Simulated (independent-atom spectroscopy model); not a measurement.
## Electron backscattering and penetration of H₆CIN

Material: H₆CIN, density 2.144 g/cm³ (from a DFT-relaxed cell). Monte Carlo simulation with 6000 electron tracks, free-atom Dirac elastic cross sections and the Joy-Luo stopping power; no straggling, secondaries or channelling.

Beam tilt 45° from the normal.

```
beam (keV)  backscatter coefficient  mean exit energy / beam energy  depth holding 99 % of tracks (nm)  median deposition depth (nm)  radius holding 90 % of exits (nm)
         3                     0.39                            0.70                                200                            52                                110
        10                     0.42                            0.74                               1300                           350                                760
        50                     0.46                            0.76                              18000                          4800                              11000
```

Run: 1.5 s of CPU time on 1 thread of Intel(R) Xeon(R) Processor @ 2.60GHz (shared host), peak memory 0.87 GiB.
